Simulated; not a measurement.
TiPbO3 (cubic perovskite, space group No. 221) at seven volumes, DFT-r²SCAN with PAW potentials, scaled uniformly. One row is withheld.

```csv
V (Å³/atom),P (GPa)
11.089,22.39
11.455,13.69
11.820,6.29
12.186,0.01
12.551,-5.33
12.917,-9.86
13.282,?
```

Task: Fit the shown pressures and predict the withheld one.

Result: P = (3/2)B₀(x^(7/2) − x^(5/2))[1 + (3/4)(B′ − 4)(x − 1)] with x = (V₀/V)^(2/3). Least squares on the six rows gives V₀ = 12.187 Å³/atom, B₀ = 193 GPa, B′ = 4.40. At V = 13.282, x = 0.9443 and P = -13.75 GPa. The run itself gave -13.72 GPa.

Space group Pm-3m (cubic perovskite). This is a known high-temperature phase of the composition, computed here at zero pressure and temperature. The r²SCAN relaxation kept the symmetry of its start. At this level the phase is dynamically unstable (imaginary phonons). The run is not spin-polarised. Spin–orbit coupling is left out wherever it is not named.

Potentials: the later of the program's two PAW sets.
